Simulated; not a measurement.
**CsCl-type GdO**

Computed with an electronic-structure code (plane waves, PAW, 420 eV cutoff): PBE+U (U_eff = 6 eV on Gd 4f) with spin–orbit coupling, two-component spinors, 10×10×10 k-mesh, Gaussian smearing of 0.05 eV; PAW files: the program's generated set soft_2.

```
CELL_PARAMETERS angstrom
3.03252 0.00000 0.00000
0.00000 3.03252 0.00000
0.00000 0.00000 3.03252
ATOMIC_POSITIONS crystal
Gd 0.00000 0.00000 0.00000
O 0.50000 0.50000 0.50000
```

This is a trial structure; measured cells of the compound in the Crystallography Open Database are in space group F-43m.

Magnetic state: ferromagnetic, site spin moments Gd 6.92; O 0.08 μB, along [111] (Cartesian), which lowers the symmetry.

The pressure at this geometry is 0.0 GPa.

Task: Which orbitals carry the states at the Fermi level, and how many states are there?

Result: Within 0.1 eV of it: Gd 5d 90 % (shares among the projected shells). The density of states at the Fermi level is about 0.64 states/eV per cell, averaged over 0.3 eV.

Density of states (tetrahedra, averaged over 0.5 eV; states/eV per cell of 2 atoms; energy in eV from the Fermi level):

```
E (eV)  DOS
 -7.60  0.1
 -7.10  0.7
 -6.60  1.8
 -6.10  2.4
 -5.60  1.9
 -5.10  2.1
 -4.60  2.9
 -4.10  0.1
 -3.60  0.0
 -3.10  0.0
 -2.60  0.0
 -2.10  0.2
 -1.60  0.3
 -1.10  0.6
 -0.60  0.6
 -0.10  0.6
  0.40  1.0
  0.90  1.0
  1.40  1.4
  1.90  3.9
  2.40  8.1
  2.90  5.1
  3.40  2.1
```

Of the 7.03 f electrons on Gd, 3.33 have j = 5/2 and 3.70 have j = 7/2, a share of 47 % in j = 5/2. Without spin–orbit coupling the share would be 6/14 = 43 %, in the jj limit 85 %, so the shell stands 11 % of the way to jj coupling; exchange, which aligns spins across both levels, holds it back.

Site moments are of spin, integrated over Gaussian weights of 0.5 Å, which gives about a tenth less on f atoms than spheres do.

Time and hardware: of two timed runs behind this (inputs of 2 atoms), the shorter needed 11 s of wall time and the longer 31 s, on 2 threads of Arm Neoverse V2. For example: PBE+U single point with spin-orbit coupling, 31 s. Launch command: `dft run input.yaml --threads 2 --pin off --max-ram 2662MiB --backend cpu --events-out ev --progress --plain --runs-dir out`. The hosts were shared with other jobs. The program was a development build.
